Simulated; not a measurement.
FeBiO$_{3}$, first-principles data

FeBiO3:
```xyz
10
Lattice="4.7273 2.8520 0.0000 -4.7273 2.8520 0.0000 -3.4102 0.0000 4.5401" Properties=species:S:1:pos:R:3 pbc="T T T"
Bi     1.4899     2.0065     1.1633
Fe     0.0000     4.5370     0.0000
O     -5.3977     2.8422     1.3692
O      1.9875     2.8422     3.1709
O     -5.1533     4.1790     3.7139
Bi    -4.9001     2.0065     3.3769
Fe    -1.7051     1.6850     2.2701
O     -2.8333     2.8422     3.2954
O     -0.5769     2.8422     1.2448
O      1.7431     4.1790     0.8262
```
The run is spin-polarised; directions of the spins, atom by atom: 0 ↑ 0 0 0 0 ↓ 0 0 0.

Space group Ima2 (No. 46); conventional cell a = 7.5597 Å, b = 5.6782 Å, c = 5.7040 Å, α = β = γ = 90.00°.

Method: DFT-PBEsol with PAW potentials. Geometry: relaxed at this level of theory. Other levels are named where they apply.

**Cell and energy**

```yaml
volume_per_atom: 12.24 Å³
density: 8.49 g/cm³
Formation energy from the elements (no fitted shifts): -1.22 eV/atom
```

**Electronic structure**

```yaml
band_gap: 0.84 eV (direct)
valence_band_maximum: at V2 (k = 0.000, 0.500, 0.000 in fractions of the reciprocal vectors)
conduction_band_minimum: at V2 (k = 0.000, 0.500, 0.000 in fractions of the reciprocal vectors) (2 equivalent valleys)
```

**Magnetism**

```yaml
magnetic_order: antiferromagnetic
net_moment: 0.00 μB per atom
```

The start of the workflow was typed in or built on a structure type; neither database checked (COD, Materials Project) lists it. It is not the phase usual at ambient conditions (space group No. 161). Symmetry was held in the PBEsol relaxation, as lowered by the spin order; whether a distortion lowers the energy is not shown. The final state is antiferromagnetic, chosen from 5 collinear starts compared on coarse meshes (ties went to the first, and starts can fall back to one state), not a proven ground state. No Hubbard U is applied. Point labels and valley counts follow the cell and symmetry of the run, lower than the named group. The references are the lowest solids computed at this level, not always the standard phases (solids in place of the gases). Spin–orbit coupling is left out wherever it is not named.

Potentials: the earlier of the program's two PAW sets. The files were generated under PBE; for other functionals the program regenerates the frozen cores, and for LDA and PBEsol the local potential too.
